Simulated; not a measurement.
An unnamed-code run. Input:

Unnamed-code input:
```yaml
crystal:
  lattice:
    - [-2.1084800621, 2.1084800621, 2.1084800621]
    - [2.1084800621, -2.1084800621, 2.1084800621]
    - [2.1084800621, 2.1084800621, -2.1084800621]
  atoms:
    - { symbol: Ca, position: [0.0, 0.0, 0.0] }
kpoints:
  mp_grid: { grid: [14, 14, 14] }
  band_path:
    path:
      - [[0.0, 0.0, 0.0], [0.5, -0.5, 0.5], [0.0, 0.0, 0.5], [0.0, 0.0, 0.0], [0.25, 0.25, 0.25], [0.5, -0.5, 0.5]]  # Γ-H-N-Γ-P-H
      - [[0.25, 0.25, 0.25], [0.0, 0.0, 0.5]]  # P-N
    npoints: 18
basis: { xc_grid: 2 }
hamiltonian:
  xc: lda
  pseudopotentials: { kind: paw }
scf:
  n_extra_bands: 8
  convergence: { dr2_threshold: 0.0000000001 }
  occupations: { method: gaussian, width: 0.1 }
checkpoint: { write: metal.run }
output:
  forces: true
  stress: true
  eigenvalues: true
  cutoff_correction: 700 eV
  dos:
    e_range: [-15.0, 12.0]
    de: 0.05
    nscf_kmesh: { grid: [21, 21, 21] }
    projected: { site_lists: { cell: [Ca] } }
```

Output (shortened):

```
Pseudopotentials: kind: paw
Pseudopotential: Ca, paw, valence charge 10
Functional definition: SPW92
Crystal: 1 atoms, lattice volume = 37.495 Å³
Basis set: ecut = 420 eV, 683 PW (Γ), exchange–correlation on 50×50×50 points (8 copies of the dense FFT grid, shifted against one another)
Bands: 13, of which v1, the nominal top of the filled ones, is band 5 counted from 1 (4 counted from 0)
Symmetry: 48 space group operations
Space group: Im-3m (ITA 229), of the structure as read, at distance tolerance 3.3e-5 Å
k-points: 104 of 2744
PAW frozen core: Ca, regenerated for the run's functional, and the local potential with it
Initial wavefunctions: pseudopotential atomic-orbital guess
Eigensolver: davidson
Functional: x = slater, c = lda
SCF iter   1: F=—  HF=-1772.596462 eV  |F-HF|=—  |Δ(HF+E_count)|=         —  Δρ=4.07e-3  dr2=2.83e-3  ethr=1.77e-3  ⟨swp⟩=7.0  Hψ=10534  notcnv=0  defer=49
all-band conjugate gradients solve this SCF's bands
preconditioner: auto → Kerker (q_TF=auto, 2.189 Å⁻¹)
SCF iter   2: F=—  HF=-1772.596316 eV  |F-HF|=—  |Δ(HF+E_count)|=   1.47e-4  Δρ=2.19e-3  dr2=8.66e-4  ethr=2.83e-5  ⟨swp⟩=1.5  Hψ=2365  notcnv=0  defer=57
SCF iter   3: F=—  HF=-1772.596494 eV  |F-HF|=—  |Δ(HF+E_count)|=   1.78e-4  Δρ=4.43e-4  dr2=7.06e-5  ethr=8.66e-6  ⟨swp⟩=1.0  Hψ=1122  notcnv=0  defer=57
SCF iter   4: F=—  HF=-1772.596507 eV  |F-HF|=—  |Δ(HF+E_count)|=   1.33e-5  Δρ=9.22e-5  dr2=3.86e-6  ethr=7.06e-7  ⟨swp⟩=1.0  Hψ=1122  notcnv=0  defer=57
SCF iter   5: F=—  HF=-1772.596506 eV  |F-HF|=—  |Δ(HF+E_count)|=   1.24e-6  Δρ=9.66e-6  dr2=3.02e-8  ethr=3.86e-8  ⟨swp⟩=2.1  Hψ=1420  notcnv=0  defer=57
SCF iter   6: F=—  HF=-1772.596506 eV  |F-HF|=—  |Δ(HF+E_count)|=   4.48e-8  Δρ=1.26e-6  dr2=6.67e-10  ethr=3.02e-10  ⟨swp⟩=2.4  Hψ=1578  notcnv=0  defer=57
SCF iter   7: F=-1772.596506 eV  HF=-1772.596506 eV  |F-HF|=4.09e-12  |Δ(HF+E_count)|=  1.06e-10  Δρ=2.28e-7  dr2=2.10e-11  ethr=1.00e-12  ⟨swp⟩=8.0  Hψ=5918  notcnv=0
SCF 1 converged in 7 iterations: F = -1772.596506 eV  dr2 = 2.10e-11
NSCF: frozen V_eff on 110 k-points
NSCF: frozen V_eff on 286 k-points
SCF converged after 7 iterations
Free energy (F): -1772.596506 eV
Harris-Foulkes:  -1772.596506 eV  (|F-HF|=4.09e-12)
Internal energy: -1772.590581 eV  (E = F + TS)
E sigma→0 (E₀):  -1772.593543 eV
Entropy (-TS):   -0.005925 eV (-5.925 meV/atom)
Estimated correction to a cutoff of 700 eV: -0.000190 eV
Fermi energy:    5.649706 eV
--- Per-component energies (eV) ---
  E_band       = -164.941600
  E_kinetic    = 276.239401
  E_local      = -815.517107  (includes V_loc(G=0)·N_el)
  E_nonlocal   = 67.316053
  E_hartree    = 270.784859
  E_xc         = -134.132545
  E_vxc        = -168.579500  (∫ρ·V_xc dr)
  E_paw        = -816.220236  (= ΣΔE_a)
  E_vpaw       = -65.970273  (= ΣTr[D̂ρ^β])
  E_aug_tail   = -0.000005  (compensation charges beyond the density's cutoff)
  E_ewald      = -621.344167
  E_core_change = 0.283166  (= ΣΔE_core)
  E_smearing   = -0.005925  (= −TS)
  E_closure    =  0.000000  (closes the sum)
  Σ components = -1772.596506   (vs F -1772.596506, Δ=0.00e0)
  [band-id]    e_kinetic+e_local+e_nonlocal+2·e_hartree+e_vxc+e_vpaw+e_augmentation_tail = -164.941712   (vs E_band -164.941600, Δ=-1.13e-4)
--- Forces (eV/Å), atoms counted from 1 ---
  atom   1  Ca     0.00000000     0.00000000     0.00000000
  max |Σ_I F_I| component: 0.0 eV/Å
--- Stress (GPa, compression-positive) ---
        0.000209       0.000000       0.000000
        0.000000       0.000209       0.000000
        0.000000       0.000000       0.000209
  P = ⅓ Tr σ = 0.0002 GPa (0.002 kbar)
  The stress holds the Pulay correction. Without it, at fixed plane waves, as pw.x and ABINIT print it: P = -0.0017 GPa
  The stress includes an estimate of the error left by incomplete SCF convergence (largest component 0.0001 GPa).
--- Band table (eV; the first three rows and the last of 104) ---
  k-point 0: bands = ["-35.7634", "-16.8966", "-16.8966", "-16.8966", "1.3732", "7.9813", "7.9813", "7.9813", "9.1891", "9.1891", "16.4950", "16.4950", "16.4950"]
  k-point 1: bands = ["-35.7621", "-16.9079", "-16.9002", "-16.8966", "1.4759", "7.9161", "7.9443", "8.0619", "9.1083", "9.1906", "16.4452", "16.5083", "16.6336"]
  k-point 2: bands = ["-35.7583", "-16.9395", "-16.9104", "-16.8967", "1.7774", "7.7424", "7.7790", "8.2991", "8.9748", "9.2014", "16.0178", "16.3406", "17.0086"]
  k-point 103: bands = ["-35.7161", "-17.0539", "-17.0539", "-17.0539", "5.5177", "5.5177", "10.0629", "10.0629", "10.0629", "10.1230", "10.1230", "10.1230", "14.2445"]
  band table: 13 of 13 bands, residual norms ≤ 1.0e-3 eV
```

Cost: about 10 core-seconds (a rough figure) on shared cores.

This is a known high-temperature phase of the composition, computed here at zero pressure and temperature. Symmetry was held in the LDA relaxation; whether a distortion lowers the energy is not shown.

Potentials: the later of the program's two PAW sets.

The unnamed code is a plane-wave DFT program.
